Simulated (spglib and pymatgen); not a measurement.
SiS$_{2}$: a form to analyse

An unreduced description of a crystal follows.

```yaml
crystal:
  lattice:
    - [-2.77962, -2.77962, 4.33698]
    - [0.00000, 0.00000, 8.67396]
    - [-5.55923, 5.55923, 0.00000]
  atoms:
    - { symbol: S, position: [0.64027, 0.06891, 0.61553] }
    - { symbol: S, position: [0.14027, 0.56891, 0.39852] }
    - { symbol: S, position: [0.70625, 0.03592, 0.14852] }
    - { symbol: S, position: [0.20625, 0.53592, 0.86553] }
    - { symbol: S, position: [0.20625, 0.03592, 0.36553] }
    - { symbol: S, position: [0.64027, 0.56891, 0.11553] }
    - { symbol: S, position: [0.14027, 0.06891, 0.89852] }
    - { symbol: S, position: [0.70625, 0.53592, 0.64852] }
    - { symbol: Si, position: [0.17326, 0.92742, 0.13202] }
    - { symbol: Si, position: [0.67326, 0.92742, 0.38202] }
    - { symbol: Si, position: [0.17326, 0.42742, 0.63202] }
    - { symbol: Si, position: [0.67326, 0.42742, 0.88202] }
```

Reduce this cell to its standard setting and name the space group.

Tetragonal, point group -42m, Pearson symbol tI12; the primitive cell holds 6 atoms. Sites, in one of the equivalent choices of origin:

Space group I-42d (No. 122); a = 5.5592 Å, b = 5.5592 Å, c = 8.6740 Å, α = 90.00°, β = 90.00°, γ = 90.00°

```tsv
atom	site	symmetry	x	y	z
Si	4a	-4..	0.0000	0.0000	0.0000
S	8d	.2.	0.2500	0.2830	0.3750
```

The structure is the DFT-relaxed one (GGA, GGA+U or r2SCAN) of Materials Project entry mp-7583. Worked out with spglib and pymatgen to 0.01 Å.
